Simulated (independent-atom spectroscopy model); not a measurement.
## X-ray reflectivity of Ag / Nb₂O₅ / SrTiO₃

Simulated: specular X-ray reflectivity by Parratt recursion with Névot-Croce roughness and Henke factors; no beam divergence or background; θ is the grazing angle of incidence, not 2θ. Photon energy 10000 eV; layers from the top.

```tsv
layer	density (g/cm³)	thickness (nm)	roughness of its top (nm)
Ag	8.95	17.8	0.61
Nb₂O₅	4	9.64	0.7
SrTiO₃	5.12	substrate	0.9
```

```
θ (°)  log₁₀ R
 0.08    -0.01
 0.11    -0.02
 0.14    -0.03
 0.17    -0.03
  0.2    -0.04
 0.23    -0.06
 0.26    -0.08
 0.29    -0.11
 0.32    -0.21
 0.35    -0.57
 0.38    -1.40
 0.41    -1.21
 0.44    -1.22
 0.47    -1.47
  0.5    -2.03
 0.53    -2.43
 0.56    -1.97
 0.59    -1.86
 0.62    -2.07
 0.65    -2.60
 0.68    -3.09
 0.71    -2.76
 0.74    -2.60
 0.77    -2.61
  0.8    -2.77
 0.83    -3.10
 0.86    -3.64
 0.89    -3.51
 0.92    -3.16
 0.95    -3.09
 0.98    -3.26
 1.01    -3.65
 1.04    -4.13
 1.07    -4.00
  1.1    -3.77
 1.13    -3.71
 1.16    -3.77
 1.19    -3.99
 1.22    -4.39
 1.25    -4.71
 1.28    -4.41
 1.31    -4.21
 1.34    -4.22
 1.37    -4.42
  1.4    -4.78
 1.43    -5.11
 1.46    -5.01
 1.49    -4.83
 1.52    -4.77
 1.55    -4.86
 1.58    -5.09
 1.61    -5.46
 1.64    -5.65
 1.67    -5.45
  1.7    -5.31
 1.73    -5.34
 1.76    -5.52
 1.79    -5.82
 1.82    -6.09
 1.85    -6.07
```

The reflectivity stays below one half from 0.35° on. Away from its ends the grid shows 8 minima deeper than 0.02 in log₁₀ R, and log₁₀ R is -6.1 at 1.85°.
